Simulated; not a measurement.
Task: Each is relaxed and computed with DFT-PBEsol with PAW potentials. Which is the only metal?
A. TaAgO3, R-3c (Ta on 6b, Ag on 6a, O on 18e)
B. Ta2O5, Cmmm (Ta on 4i, O on 4j, O on 4i, O on 2a)
C. SiC, P6_422 (Si on 3c, C on 3d)
D. Ta2C, P-3m1 (Ta on 2d, C on 1a)

Result: D, Ta2C, P-3m1 (Ta on 2d, C on 1a). Ta2C: metal; TaAgO3: gap 1.76 eV (indirect); Ta2O5: gap 2.16 eV (indirect); SiC: gap 0.77 eV (indirect). Typed or built starts, not in the databases checked: SiC, P6_422 (Si on 3c, C on 3d). Not the usual ambient phase: SiC, P6_422 (Si on 3c, C on 3d). Standing as an ambient phase not checked: Ta2C, P-3m1 (Ta on 2d, C on 1a); TaAgO3, R-3c (Ta on 6b, Ag on 6a, O on 18e); Ta2O5, Cmmm (Ta on 4i, O on 4j, O on 4i, O on 2a). All cells were relaxed under the symmetry of their starts (and spin orders); stability against distortions was not tested throughout. Rows with no word on spin ran without spin polarisation. Scalar-relativistic: spin–orbit coupling is off unless named, which matters more the heavier the elements.

Potentials: the later of the program's two PAW sets.
